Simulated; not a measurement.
Bi$_{2}$Te$_{3}$:
Space group R-3m, hexagonal axes (No. 166); a = 4.387 Å, b = 4.387 Å, c = 30.281 Å, α = 90.00°, β = 90.00°, γ = 120.00°

```csv
atom,site,symmetry,x,y,z
Bi,6c,3m,0.0000,0.0000,0.4002
Te,6c,3m,0.0000,0.0000,0.2093
Te,3a,-3m,0.0000,0.0000,0.0000
```
(The calculation used a cell of 5 atoms; values per cell refer to that cell.)

Relaxed at zero pressure with the unnamed program at the PBE+D3(BJ) level (PAW).

The volume is raised by 3 % and shape and atoms relax at that volume. What pressure results, and how do the axes share the change?

-1.0 GPa; a 0.7 %, b 0.7 %, c 1.6 %; the energy rises by 3 meV/atom.

The gap sampled on the k-mesh is 0.26 eV before. And after?

0.31 eV.

Give the new structure.


Space group R-3m, hexagonal axes (No. 166); a = b = 4.4178 Å, c = 30.7555 Å, α = β = 90.00°, γ = 120.00°

| atom | site | symmetry | x | y | z |
|---|---|---|---|---|---|
| Bi | 6c | 3m | 0.0000 | 0.0000 | 0.3995 |
| Te | 6c | 3m | 0.0000 | 0.0000 | 0.2110 |
| Te | 3a | -3m | 0.0000 | 0.0000 | 0.0000 |

The phase is kept; no other phase was compared at this pressure.

Symmetry was held in the PBE+D3(BJ) relaxation. Scalar-relativistic: spin–orbit coupling is off unless named, which matters more the heavier the elements.

Potentials: the later of the program's two PAW sets.
